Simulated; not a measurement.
TePb:
```cif
data_Pb4Te4
_chemical_formula_sum 'Te4 Pb4'
_space_group_name_H-M_alt 'Fm-3m'
_space_group_IT_number 225
_space_group_name_Hall '-F 4 2 3'
_cell_length_a 6.56858
_cell_length_b 6.56858
_cell_length_c 6.56858
_cell_angle_alpha 90.000
_cell_angle_beta 90.000
_cell_angle_gamma 90.000
loop_
_atom_site_label
_atom_site_type_symbol
_atom_site_symmetry_multiplicity
_atom_site_Wyckoff_symbol
_atom_site_fract_x
_atom_site_fract_y
_atom_site_fract_z
_atom_site_occupancy
Te1 Te 4 a 0.00000 0.00000 0.00000 1
Pb1 Pb 4 b 0.50000 0.50000 0.50000 1
```
(The calculation used a cell of 2 atoms; values per cell refer to that cell.)

This is the PBE-relaxed structure.

Question: All from plane-wave PAW PBE, unless another level is named. Give the Bader charges.

Answer: Te -0.71, Pb +0.71 e.

The cell was relaxed with PBE under the symmetry of its start; of distortions, only those at the zone centre were tested. Scalar-relativistic: spin–orbit coupling is off unless named, which matters more the heavier the elements.

Potentials: the later of the program's two PAW sets.
